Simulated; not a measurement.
**ZrTi3C4 and its competing phases**

The calculation used DFT PBE, scalar-relativistic, plane waves, PAW. All cells share a 420 eV cutoff and Γ-centred k meshes spaced at most about 0.3 Å⁻¹ (about 0.25 or finer for metals, 2π included). No spin polarisation.

Energies over the elements count from the elements' standard structures at the same level, with no fitted energy shifts.

Temperature and zero-point effects are left out. The reference form of C is held partly by dispersion forces, which this level lacks.

The competitors are the elements and 10 reference phases of this chemical system (from databases or known types, among them Ti2C, Ti3C2, Ti8C5, TiC, Zr10C9, ZrC, ZrTi, ZrTi2), relaxed at the same level; other known phases may be missing.

The candidate was reached from: Zr and Ti ordered on rock salt sites.

```yaml
crystal:
  lattice:
    - [3.13662, -4.43373, 0.00000]
    - [3.13662, 4.43373, 0.00000]
    - [0.00000, 0.00000, 3.14314]
  atoms:
    - { symbol: Zr, position: [0.50000, 0.50000, 0.00000] }
    - { symbol: Ti, position: [0.00000, 0.00000, 0.00000] }
    - { symbol: Ti, position: [0.00000, 0.50000, 0.50000] }
    - { symbol: Ti, position: [0.50000, 0.00000, 0.50000] }
    - { symbol: C, position: [0.75558, 0.24442, 0.00000] }
    - { symbol: C, position: [0.24442, 0.75558, 0.00000] }
    - { symbol: C, position: [0.76136, 0.76136, 0.50000] }
    - { symbol: C, position: [0.23864, 0.23864, 0.50000] }
```

Question: Into what would it decompose?

Answer: Its formation energy is -0.782 eV/atom. The lowest competing mixture at this composition is this:

| phase | space group | source | share of atoms | ΔE_f (eV/atom) |
| --- | --- | --- | --- | --- |
| TiC | Fm-3m (No. 225) | textbook type | 0.7500 | -0.831 |
| ZrC | Fm-3m (No. 225) | textbook type | 0.2500 | -0.858 |

The mixture lies at -0.838 eV/atom, and the candidate lies 56 meV/atom above it (55 meV/atom from unrounded values). The candidate matches no cell in the subsets of the Crystallography Open Database and the Materials Project at hand. It is metastable at best. Checks: no imaginary mode on a 1×1×2 q mesh.
